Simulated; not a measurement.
# Zr: computed property card

Zr:
```yaml
crystal:
  lattice:
    - [5.04265, 0.00000, 0.00000]
    - [-2.52133, 4.36706, 0.00000]
    - [0.00000, 0.00000, 3.14897]
  atoms:
    - { symbol: Zr, position: [0.00000, 0.00000, 0.00000] }
    - { symbol: Zr, position: [0.66667, 0.33333, 0.50000] }
    - { symbol: Zr, position: [0.33333, 0.66667, 0.50000] }
```

Space group P6/mmm (No. 191); conventional cell a = b = 5.0427 Å, c = 3.1490 Å, α = β = 90.00°, γ = 120.00°.

Method: DFT-PBE with PAW potentials. Geometry: relaxed at this level of theory. Other levels are named where they apply.

**Cell and energy**

| Property | Result |
|---|---|
| Volume per atom | 23.12 Å³ |
| Density | 6.55 g/cm³ |

**Electronic structure**

| Property | Result |
|---|---|
| Electronic character | metallic (no gap) |
| Density of states at the Fermi level | 0.90 states/eV per atom (mean over ±0.08 eV) |
| Gap with spin–orbit coupling | none (metallic) |

**Mechanics**

| Quantity | Value |
|---|---|
| Bulk modulus (Birch–Murnaghan fit) | 95.3 GPa |
| Pressure derivative B′ | 3.5 |

This is a known high-pressure phase of the composition, computed here at zero pressure and temperature. Symmetry was held in the PBE relaxation; its stability against distortions is not shown here. The run is not spin-polarised. Axis ratios of metals converge slowly with the k-mesh, so a and c are less sure than the volume. Spin–orbit coupling is left out wherever it is not named.

Potentials: the earlier of the program's two PAW sets.
